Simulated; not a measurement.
TiO$_{2}$ (anatase, I4_1/amd) at seven volumes, DFT-PBEsol with PAW potentials, shape and atoms relaxed at each. One row is withheld.

```csv
V (Å³/atom),P (GPa),gap on the k-mesh (eV)
10.294,18.61,1.90
10.633,11.89,2.01
10.973,?,?
11.312,0.00,2.12
11.651,-5.17,2.14
11.991,-9.80,2.14
12.330,-13.88,2.13
```

**Question.** Fit the shown pressures and predict the withheld one.

**Answer.** P = (3/2)B₀(x^(7/2) − x^(5/2))[1 + (3/4)(B′ − 4)(x − 1)] with x = (V₀/V)^(2/3). Least squares on the six rows gives V₀ = 11.311 Å³/atom, B₀ = 179 GPa, B′ = 2.28. At V = 10.973, x = 1.0204 and P = 5.62 GPa. The run itself gave 5.70 GPa.

**Question.** Do the same for the gap.

**Answer.** A parabola in y = ln(V/V₀) gives E_g = 2.12 + (1.1)y + (-12)y² eV; at y = -0.0303 that is 2.07 eV. The run gave 2.08 eV.

The PBEsol relaxation kept the symmetry of its start. No spin polarisation was allowed.

Potentials: the later of the program's two PAW sets.
